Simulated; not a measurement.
WS$_{2}$:
```
CELL_PARAMETERS angstrom
      3.15394     0.00000     0.00000
     -1.57697     2.73140     0.00000
      0.00000     0.00000     6.70173
ATOMIC_POSITIONS crystal
  W  0.00000 0.00000 0.00000
  S  0.33333 0.66667 0.76482
  S  0.33333 0.66667 0.23518
```

Relaxed with PBE+D3(BJ).

Q: Map the electron localisation function on the plane through (0.000, 0.000, 0.000) spanned by u = [0, 0, 1] and v = [1, -1, 0] in lattice vectors, from PBE+D3(BJ) in a plane-wave PAW code.

A: x is the fraction of u, y of v (the angle between them is 90°; rows are the nearest grid lines); atoms in the plane: W at (0.00, 0.00), S at (0.76, 0.33), S at (0.24, 0.33).
```
| .*#*-::..               ..::-*#*. |
|.-*#+:::..               ..:::+#*-.|
|**#*-::::..             ..::::-*#**|
|*+-....:...             ...:....-+*|
|-:........               ........:-|
|:::......                 ......:::|
|=--:...                     ...:--=|
|+=-:..                       ..:-=+|
|++=:..                       ..:=++|
|+=--:::.....           .....:::--=+|
|==---=======-:.     .:-=======---==|
|---=+**#####*+-.   .-+*#####**+=---|
|--=+*#%%%%%%%%*:   :*%%%%%%%%#*+=--|
|::=*#%%##%%@@@%=   =%@@@%%##%%#*=::|
|::=*##*=-+%@@@%+. .+%@@@%+-=*##*=::|
|.:=*#*:   *@@@@*. .*@@@@*   :*#*=:.|
|.:=*#*=  :#@@@@*. .*@@@@#:  =*#*=:.|
|.:=*%%#+=*%@@@%+. .+%@@@%*=+#%%*=:.|
|..-+#%%%%%@@@@%=   =%@@@@%%%%%#+-..|
|:::-*%@@@@@@%%*:   :*%%@@@@@@%*-:::|
|+=-:-*#%%%%#*+-.   .-+*#%%%%#*-:-=+|
|**#*=::---:..         ..:---::=*#**|
|.-*#+::::..             ..::::+#*-.|
| .*#*-::..               ..::-*#*. |
```
Scale: ten equal steps from 0.002 (start of ' ') to 0.949 (end of '@'), in the order ' .:-=+*#%@'; x runs from 0.000 to 1.00, y from 0.000 (bottom) to 1.00 (top).

The density is the valence pseudo-density with augmentation charge, so density and ELF within about 1 Å of a nucleus are not all-electron values.

Space group P-6m2. The workflow started from a Materials Project entry (that database holds measured and hypothetical structures alike); the Crystallography Open Database copy checked does not list it. It is not the phase usual at ambient conditions (space group No. 194). The cell keeps a stress of up to 0.3 GPa. The PBE+D3(BJ) relaxation kept the symmetry of its start. At this level the phase is mechanically unstable. The run is not spin-polarised. Spin–orbit coupling is left out wherever it is not named.

Potentials: the later of the program's two PAW sets.
